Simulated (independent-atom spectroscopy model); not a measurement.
X-ray reflectivity of AlN / Ir / MgO

Calculated: specular X-ray reflectivity by Parratt recursion with Névot-Croce roughness and Henke factors; no beam divergence or background; θ is the grazing angle of incidence, not 2θ. Photon energy 10000 eV; layers from the top.

```tsv
layer	density (g/cm³)	thickness (nm)	roughness of its top (nm)
AlN	3.25	16.5	0.27
Ir	21.5	27	0.66
MgO	3.58	substrate	0.43
```

(θ (°), log₁₀ R): (0.070, 0.00), (0.090, 0.00), (0.110, 0.00), (0.130, -0.01), (0.150, -0.01), (0.170, -0.01), (0.190, -0.01), (0.210, -0.02), (0.230, -0.03), (0.250, -0.06), (0.270, -0.10), (0.290, -0.09), (0.310, -0.07), (0.330, -0.07), (0.350, -0.07), (0.370, -0.09), (0.390, -0.13), (0.410, -0.16), (0.430, -0.20), (0.450, -0.25), (0.470, -0.43), (0.490, -0.63), (0.510, -0.78), (0.530, -1.33), (0.550, -1.22), (0.570, -1.23), (0.590, -1.62), (0.610, -2.29), (0.630, -1.71), (0.650, -1.42), (0.670, -1.54), (0.690, -2.13), (0.710, -2.26), (0.730, -1.86), (0.750, -1.88), (0.770, -2.20), (0.790, -2.81), (0.810, -4.27), (0.830, -2.58), (0.850, -2.14), (0.870, -2.10), (0.890, -2.46), (0.910, -3.46), (0.930, -2.85), (0.950, -2.53), (0.970, -2.60), (0.990, -2.82), (1.010, -3.12), (1.030, -3.99), (1.050, -3.62), (1.070, -2.82), (1.090, -2.64), (1.110, -2.83), (1.130, -3.58), (1.150, -4.28), (1.170, -3.36), (1.190, -3.27), (1.210, -3.31), (1.230, -3.29), (1.250, -3.45)

The reflectivity stays below one half from 0.47° on. Away from its ends the grid shows 9 minima deeper than 0.02 in log₁₀ R, and log₁₀ R is -3.5 at 1.25°.
